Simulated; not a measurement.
The relaxed structure here is a generated cell of WSe2: the first start was made by placing the elements on the sites of a structure type, and the end was not matched to a known phase here, so it may be hypothetical. Known forms of WSe2 include space group No. 194.

The end point of a relaxation of WSe₂. Space group Fm-3m (No. 225), AFLOW prototype AB2_cF12_225_a_c (C1, as in CaF2). These are PBE (plane waves to 420 eV, PAW, scalar-relativistic) values and carry that method's errors.

```cif
data_Se2W
_chemical_formula_sum 'Se2 W1'
_space_group_name_H-M_alt 'P 1'
_space_group_IT_number 1
_cell_length_a 4.43050
_cell_length_b 4.43050
_cell_length_c 4.43050
_cell_angle_alpha 60.000
_cell_angle_beta 60.000
_cell_angle_gamma 60.000
loop_
_space_group_symop_operation_xyz
  'x, y, z'
loop_
_atom_site_label
_atom_site_type_symbol
_atom_site_fract_x
_atom_site_fract_y
_atom_site_fract_z
_atom_site_occupancy
Se1 Se 0.25000 0.25000 0.25000 1
Se2 Se 0.75000 0.75000 0.75000 1
W1 W 0.00000 0.00000 0.00000 1
```

Volume per atom: 20.50 Å³
Band gap: no gap (metallic)
Density of states at the Fermi level: about 0.48 states/eV/atom (0.05 eV Fermi–Dirac broadening, 13×13×13 k-mesh)
Magnetic moment: net 0.61 μB/atom, ferromagnetic
Shortest distances: Se–W 2.71 Å; Se–Se 3.13 Å
k-mesh: 13×13×13

Spin state reached: ferromagnetic (net 0.61 μB/atom); other spin orders were not run from this start.

The run could not lose the symmetry of its start: the end is stationary, and may be a saddle point rather than a minimum.

All atoms sit on sites fixed by symmetry, so only the cell could relax.
